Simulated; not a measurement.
MnGa2S4 in space group I-4 (No. 82; Mn on 2d, Ga on 2c, Ga on 2b, S on 8g) under volume change, r²SCAN in a plane-wave PAW code, shape and atoms relaxed at each volume.

| V (Å³/atom) | E − E(relaxed) (meV/atom) | P (GPa) | gap on the k-mesh (eV) |
|---|---|---|---|
| 19.903 | 28.8 | 5.09 | 1.76 |
| 20.560 | 12.1 | 3.12 | 1.88 |
| 21.216 | (withheld) | (withheld) | (withheld) |
| 21.872 | 0.0 | 0.00 | 2.06 |
| 22.528 | 2.6 | -1.25 | 2.09 |
| 23.184 | 10.0 | -2.33 | 2.12 |
| 23.840 | (withheld) | (withheld) | (withheld) |

**Question.** Complete the blanks.

**Answer.** 
- 23.840, E − E(relaxed) (meV/atom): 21.6
- 23.840, P (GPa): -3.28
- 23.840, gap on the k-mesh (eV): 2.16
- 21.216, E − E(relaxed) (meV/atom): 2.9
- 21.216, P (GPa): 1.45
- 21.216, gap on the k-mesh (eV): 1.98

**Question.** What does a third-order Birch–Murnaghan fit give for V₀, B₀ and B′?

**Answer.** V₀ = 21.87 Å³/atom, B₀ = 44.9 GPa, B′ = 3.9.

**Question.** How does the gap respond to pressure near equilibrium?

**Answer.** The gap shrinks under compression, and it changes much faster there than under expansion (0.08 eV against 0.03 eV for the first volume step), so one slope is only a rough average over both sides: dE_g/d ln V ≈ 2.1 eV, so dE_g/dP = −(dE_g/d ln V)/B₀ ≈ -46 meV/GPa (for the gap sampled on this mesh).

The workflow started from a Materials Project entry (that database holds measured and hypothetical structures alike); the Crystallography Open Database copy checked does not list it. COD files the formula under space group No. 15. Whether it is the stable phase at ambient conditions was not checked. The r²SCAN relaxation kept the symmetry of its start; its stability against distortions is not shown here. Spin order of the final state: ferromagnetic, chosen from 3 collinear starts compared on coarse meshes (ties went to the first, and starts can fall back to one state), not a proven ground state. Other orbital occupations within this spin state were not tried. No Hubbard U is applied. Scalar-relativistic: spin–orbit coupling is off unless named, which matters more the heavier the elements.

Potentials: the later of the program's two PAW sets.
